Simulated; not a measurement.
A starting guess for Pb:

```
CELL_PARAMETERS angstrom
      0.00000     2.47500     2.47500
      2.47500     0.00000     2.47500
      2.47500     2.47500     0.00000
ATOMIC_POSITIONS crystal
  Pb 0.00000 0.00000 0.00000
```

Problem. What pressure does plane-wave PAW r²SCAN+D4 find here?

Solution. 0.4 GPa.

Problem. Cell and atoms are relaxed under the start's symmetry. What changes?

Solution. The volume grows by 1.0 % and the energy changes by 0 meV/atom; space group Fm-3m. Structure at the end of this first relaxation, on a coarse k-mesh:
```
CELL_PARAMETERS angstrom
      0.00000     2.48314     2.48314
      2.48314     0.00000     2.48314
      2.48314     2.48314     0.00000
ATOMIC_POSITIONS crystal
  Pb 0.00000 0.00000 0.00000
```

The cell was relaxed with r²SCAN+D4 under the symmetry of its start. The pairwise dispersion correction was not fitted to metals. Spin–orbit coupling is left out wherever it is not named.

Potentials: the earlier of the program's two PAW sets. The files were generated under PBE; for other functionals the program regenerates the frozen cores, and for LDA and PBEsol the local potential too.
